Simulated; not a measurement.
Ca (bcc (W type), space group No. 229) at seven volumes, LDA (plane waves, PAW), scaled uniformly. One row is withheld.

```
V (Å³/atom)  P (GPa)
-----------  -------
34.108          2.12
35.232          1.31
36.357             ?
37.481          0.00
38.606         -0.52
39.730         -0.98
40.854         -1.37
```

Fit the shown pressures and predict the withheld one.

Third-order Birch–Murnaghan: P = (3/2)B₀(x^(7/2) − x^(5/2))[1 + (3/4)(B′ − 4)(x − 1)] with x = (V₀/V)^(2/3). Least squares on the six rows gives V₀ = 37.485 Å³/atom, B₀ = 18.77 GPa, B′ = 3.81. At V = 36.357, x = 1.0206 and P = 0.61 GPa. The run itself gave 0.61 GPa.

Space group Im-3m (bcc (W type)). This is a known high-temperature phase of the composition, computed here at zero pressure and temperature. The LDA relaxation kept the symmetry of its start; whether a distortion lowers the energy is not shown. The volume moved by -17 % from the start of the relaxation. That start was the cell measured at about 740 K, so thermal expansion and LDA's usual overbinding both add to the difference.

Potentials: the earlier of the program's two PAW sets. The files were generated under PBE; for other functionals the program regenerates the frozen cores, and for LDA and PBEsol the local potential too.
